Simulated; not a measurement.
Relaxed NbO2 (rutile):

```yaml
crystal:
  lattice:
    - [9.77897, 0.00000, 0.00000]
    - [0.00000, 4.88949, 0.00000]
    - [0.00000, 0.00000, 2.86664]
  atoms:
    - { symbol: Nb, position: [0.25000, 0.50000, 0.50000] }
    - { symbol: Nb, position: [0.75000, 0.50000, 0.50000] }
    - { symbol: Nb, position: [0.00000, 0.00000, 0.00000] }
    - { symbol: Nb, position: [0.50000, 0.00000, 0.00000] }
    - { symbol: O, position: [0.35564, 0.71128, 0.00000] }
    - { symbol: O, position: [0.85564, 0.71128, 0.00000] }
    - { symbol: O, position: [0.14436, 0.28872, 0.00000] }
    - { symbol: O, position: [0.64436, 0.28872, 0.00000] }
    - { symbol: O, position: [0.39436, 0.21128, 0.50000] }
    - { symbol: O, position: [0.89436, 0.21128, 0.50000] }
    - { symbol: O, position: [0.10564, 0.78872, 0.50000] }
    - { symbol: O, position: [0.60564, 0.78872, 0.50000] }
```

The atoms are displaced by Q × the pattern below (from a DFPT mode at X = (0.5, 0.0, 0.0), largest move 1; Q in Å), at fixed cell. It is one choice among 2 degenerate patterns. (q is in reciprocal vectors of the primitive cell; the cell shown is doubled to hold the pattern.)

```csv
atom,x,y,z
Nb1,0.249,0.054,0.000
Nb2,-0.249,-0.054,0.000
Nb3,0.009,-0.002,0.000
Nb4,-0.009,0.002,0.000
O5,-0.369,0.554,0.000
O6,0.369,-0.554,0.000
O7,-0.430,0.595,0.000
O8,0.430,-0.595,0.000
O9,-0.797,-0.519,0.000
O10,0.797,0.519,0.000
O11,-0.827,-0.562,0.000
O12,0.827,0.562,0.000
```

Computed with LDA (plane waves to 420 eV, PAW, scalar-relativistic). k mesh 5×10×16 (Γ-centred), Fermi-Dirac smearing 0.05 eV. The energy includes the smearing's −TS. With partly filled bands, energies and forces of such displacements shift with the k mesh and the smearing. NbO2 is run without spin polarisation and with no Hubbard U. NbO2 was relaxed with its symmetry unable to fall. This structure of NbO2 comes from the Materials Project and wasn't matched to a measured cell, so whether it has been observed is unchecked; the measured ambient cells at hand have space group No. 88. The zero of ΔE is the undisplaced structure. The last digit holds for this mesh only.

```csv
Q (Å),ΔE (meV/cell)
-0.180,withheld
-0.150,466.5
-0.120,294.7
-0.090,163.9
-0.060,72.2
-0.030,18.0
0.000,0.0
0.030,18.0
0.060,72.2
0.090,163.9
0.120,294.7
0.150,466.5
0.180,withheld
```

Task: Fit an even polynomial form (powers 2, 4) to the given rows and predict ΔE at Q = 0.180.

Result: Least squares on the 11 given rows: ΔE = (19960)·Q² + (34300)·Q⁴, in meV/cell with Q in Å; root-mean-square residual 0.08 meV/cell. At 0.180 the fit gives 682.7 meV/cell; the calculation gives 680.7 meV/cell, so the extrapolation is off by 2.0 (+0.3 %). The quadratic term alone would give 646.7 meV/cell.

(A displaced cell: forces are minus the slopes of the energy, force constants its curvatures, and phonons follow from these.)
